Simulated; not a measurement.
## AuCu3-type EuMn3

Computed with an electronic-structure code (plane waves, PAW, 420 eV cutoff): PBE+U (U_eff = 6 eV on Eu 4f), scalar-relativistic, collinear spin, 8×8×8 k-mesh, Gaussian smearing of 0.05 eV. The datasets are the program's generated set soft_2.

```
CELL_PARAMETERS angstrom
4.19926 0.00000 0.00000
0.00000 4.19926 0.00000
0.00000 0.00000 4.19926
ATOMIC_POSITIONS crystal
Eu 0.00000 0.00000 0.00000
Mn 0.00000 0.50000 0.50000
Mn 0.50000 0.50000 0.00000
Mn 0.50000 0.00000 0.50000
```

The cell came from substitution into a structure type; no database entry of this phase was matched, which doesn't show that none exists.

Magnetic state: ferrimagnetic, site spin moments Eu 6.84; Mn -3.54 μB.

The geometry was relaxed with PBE+U and stays fixed; the gap of the first row includes a band path, the others are on their meshes. A negative pressure means that the level wants a smaller cell.

```json
{"level": "PBE+U (U_eff = 6 eV on Eu 4f)", "k-mesh": "8×8×8", "gap (eV)": "metal", "P (GPa)": "0.0", "largest spin moment (μB)": "6.84", "f electrons (Löwdin)": "6.87"}
{"level": "PBE+U (U_eff = 3 eV on Eu 4f)", "k-mesh": "8×8×8", "gap (eV)": "metal", "P (GPa)": "-1.4", "largest spin moment (μB)": "6.73", "f electrons (Löwdin)": "6.76"}
```

(1) And under PBE+U (U_eff = 2 eV on Eu 4f) (8×8×8): gap, the largest spin moment, pressure?

Answer:

(1) Gap zero (metallic), pressure -2.0 GPa, largest spin moment 6.69 μB.

**Why the levels differ.**

To first order a pressure P at this geometry moves the equilibrium volume by ΔV/V ≈ P/B0, with B0 = 56 GPa from PBE+U's equation of state: PBE+U (U_eff = 2 eV on Eu 4f) −1.97/55.7 = −3.5 %, about 17.9 Å³/atom; PBE+U (U_eff = 3 eV on Eu 4f) −1.44/55.7 = −2.6 %, about 18.0 Å³/atom (from 18.51). These are estimates, not relaxations.

From U = 2 to 6 eV on Eu the pressure goes from -2.0 to 0.0 GPa, the crystal stays metallic, and the largest spin moment goes from 6.69 to 6.84 μB. A larger U localises the open shell and takes it out of the bonding, so the cell wants to grow.

No row holds spin–orbit coupling, which matters for elements this heavy.

Open d and f shells can converge to several self-consistent states; this is the one that the run reached.

Pressures are a third of the stress tensor's trace.

Run times: 10 of the runs behind this (inputs of 4 atoms) needed 14 to 51 s of wall time each (median 18 s), on 2 threads of Arm Neoverse V2. Launch command: `dft run input.yaml --threads 2 --pin off --max-ram 2662MiB --backend cpu --events-out ev --progress --plain --runs-dir out`. The hosts were shared, so the times are rough. The program was a development build.
